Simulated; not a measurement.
This Sn2SeS structure is the end of a relaxation. The cell was found from a proposed guess, not taken from experiment.

The calculation used DFT PBE, scalar-relativistic, plane waves, PAW. Cutoff 420 eV, Γ-centred mesh, Gaussian smearing, no spin polarisation.

```
CELL_PARAMETERS angstrom
4.54004 0.00000 0.00000
0.00000 4.11486 0.00000
-0.05633 0.00000 11.57528
ATOMIC_POSITIONS crystal
Sn 0.14226 0.75000 0.11400
Sn 0.60999 0.25000 0.37145
Sn 0.85774 0.25000 0.88600
Sn 0.39001 0.75000 0.62855
Se 0.02724 0.75000 0.35016
Se 0.97276 0.25000 0.64984
S 0.51903 0.25000 0.14432
S 0.48097 0.75000 0.85568
```

Energies over the elements count from the elements' standard structures at the same level, with no fitted energy shifts. The references include grey tin.

Task: What space group does it have?

Result: P2_1/m (No. 11). Conventional cell: a = 4.540 Å, b = 4.115 Å, c = 11.575 Å, β = 90.3°. Sn on its first site has 2 S at 2.70 Å, 1 Se at 2.79 Å and 1 S at 3.37 Å; around Sn on its second site lie 1 S at 2.66 Å, 2 Se at 2.81 Å and 2 Se at 3.36 Å; around Se lie 3 Sn at 2.79–2.81 Å; S has 3 Sn at 2.66–2.70 Å.

Task: What is its formation energy per atom?

Result: −0.443 eV/atom. It lies below the elements, which doesn't yet make it stable against other compounds or structures.

Task: Is it a metal?

Result: No, the gap on the 6×8×4 mesh is 0.73 eV.

The last run used a 6×8×4 mesh (in the run's order of axes) for its 8-atom cell and Gaussian smearing of 0.02 eV. No dispersion correction is applied, so the spacing and binding between layers, chains or molecules are poorly described. Kohn–Sham gaps at this level usually fall short of measured ones. The reference forms of S and Se are held partly by dispersion forces, which this level lacks. Symmetry constrained the relaxation, so the result can be a saddle point.

Timing: 3 of the runs behind this (PBE cell relaxation; inputs of 8 atoms) took 42 s to 7.7 min of wall time each, on one thread of Intel Xeon Platinum 8375C (Ice Lake). Launch command: `dft run input.yaml --threads 1 --pin off --max-ram 2560MiB --backend cpu --events-out ev --progress --plain --runs-dir out`. The hosts were shared with other jobs. The program was a development build.
